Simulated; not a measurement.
**A decomposition energy, worked out: SiS4**

Computed with an electronic-structure code, DFT PBE, scalar-relativistic, plane waves, PAW. Settings: cutoff 420 eV, Γ-centred meshes spaced at most about 0.3 Å⁻¹, and about 0.25 Å⁻¹ or finer for metals (2π included), Gaussian smearing. No spin polarisation.

Energies over the elements count from the elements' standard structures at the same level, with no fitted energy shifts.

All energies are static (0 K, no zero-point motion). No dispersion correction is applied, so the spacing and binding between layers, chains or molecules are poorly described (SiS4 P-3m1, SiS2 Ibam). The reference form of S is held partly by dispersion forces, which this level lacks.

A trial structure of SiS4 (reached from: random cell; relaxed: space group P-3m1 (No. 164), a = 3.239 Å, c = 12.745 Å) has a formation energy of 0.084 eV/atom. It holds S–S nets (shortest 2.41 Å). At its composition the lowest mixture among the elements and 2 reference phases computed alike (others may be missing) consists of these:

```json
{"phase": "S (solid)", "source": "element", "ΔE_f (eV/atom)": "-0.001"}
{"phase": "SiS2 (Ibam)", "source": "Materials Project", "ΔE_f (eV/atom)": "-0.683"}
```

The lowest database cell of S (-0.001) lies slightly below the reference, hence the non-zero entry.

**Question.** Write the balanced decomposition and find its energy per atom, per formula unit and per mole of formula units.

**Answer.** Balancing Si and S gives SiS4 → 2 S + SiS2. The left side holds 5 atoms, and the products take 2/5 (S) and 3/5 (SiS2) of them. The mixture therefore lies at 2/5 × (-0.001) + 3/5 × (-0.683) = -0.410 eV/atom. The reaction energy is -0.410 − (0.084) = -0.494 eV/atom. Times 5 atoms that is -2.470 eV per SiS4, and times 96.485 it is -238 kJ per mole of SiS4. Decomposition is downhill, so the trial structure is unstable against this mixture.
